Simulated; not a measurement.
A starting guess for Br:

```xyz
4
Lattice="3.3350 -2.2400 0.0000 3.3350 2.2400 0.0000 0.0000 0.0000 8.7200" Properties=species:S:1:pos:R:3 pbc="T T T"
Br     3.3350    -0.6048     3.4008
Br     3.3350    -1.6352     7.7608
Br     3.3350     1.6352     0.9592
Br     3.3350     0.6048     5.3192
```

**Question.** What pressure and largest force component does DFT-LDA with PAW potentials find here?

**Answer.** -0.4 GPa and 0.93 eV/Å.

**Question.** Cell and atoms are relaxed under the start's symmetry. What changes?

**Answer.** The volume shrinks by 15.6 % and the energy changes by -96 meV/atom; space group Cmce. Structure at the end of this first relaxation, on a coarse k-mesh:
```xyz
4
Lattice="3.3276 -1.9650 0.0000 3.3276 1.9650 0.0000 0.0000 0.0000 8.4041" Properties=species:S:1:pos:R:3 pbc="T T T"
Br     3.3276    -0.6395     3.1861
Br     3.3276    -1.3255     7.3881
Br     3.3276     1.3255     1.0159
Br     3.3276     0.6395     5.2180
```

Symmetry was held in the LDA relaxation. The substance is a gas or liquid at ambient conditions; this is its low-temperature solid. A crystal of weakly bound units computed without a dispersion correction: the cell and the soft elastic constants depend strongly on that.

Potentials: the earlier of the program's two PAW sets. The files were generated under PBE; for other functionals the program regenerates the frozen cores, and for LDA and PBEsol the local potential too.
